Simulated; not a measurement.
YAl₃ (space group R-3m)

```yaml
crystal:
  lattice:
    - [3.03184, 1.75043, 6.96692]
    - [-3.03184, 1.75043, 6.96692]
    - [0.00000, -3.50087, 6.96692]
  atoms:
    - { symbol: Y, position: [0.78136, 0.78136, 0.78136] }
    - { symbol: Y, position: [0.21864, 0.21864, 0.21864] }
    - { symbol: Y, position: [0.00000, 0.00000, 0.00000] }
    - { symbol: Al, position: [0.70509, 0.70509, 0.25876] }
    - { symbol: Al, position: [0.29491, 0.29491, 0.74124] }
    - { symbol: Al, position: [0.25876, 0.70509, 0.70509] }
    - { symbol: Al, position: [0.74124, 0.29491, 0.29491] }
    - { symbol: Al, position: [0.70509, 0.25876, 0.70509] }
    - { symbol: Al, position: [0.29491, 0.74124, 0.29491] }
    - { symbol: Al, position: [0.50000, 0.50000, 0.00000] }
    - { symbol: Al, position: [0.00000, 0.50000, 0.50000] }
    - { symbol: Al, position: [0.50000, 0.00000, 0.50000] }
```

Method: LDA (plane waves to 420 eV, PAW, scalar-relativistic). Harmonic phonons by density-functional perturbation theory on a 8×8×8 k mesh, in cm⁻¹ and rounded to 5; i marks imaginary ones, q is in fractions of the reciprocal vectors of the cell shown, and the three acoustic modes at Γ are left out. This structure of YAl3 comes from the Materials Project and wasn't matched to a measured cell, so whether it has been observed is unchecked. YAl3 is run without spin polarisation. YAl3 was relaxed with its symmetry unable to fall.

**Question.** Does any mode at Γ come out imaginary?

**Answer.** No imaginary mode at these points (lowest 120 cm⁻¹ at Γ); other wave vectors were not tested.

**Question.** Predict the phonon wavenumbers at Γ.

**Answer.** 
```json
[
 {"q": "Γ", "wavenumbers (cm⁻¹)": "120, 140 (×2), 145 (×2), 150 (×2), 165, 175, 200 (×2), 220 (×2), 230 (×2), 230, 230, 240 (×2), 245, 250, 260 (×2), 270, 285, 290 (×2), 295, 295, 300 (×2), 310 (×2)"}
]
```
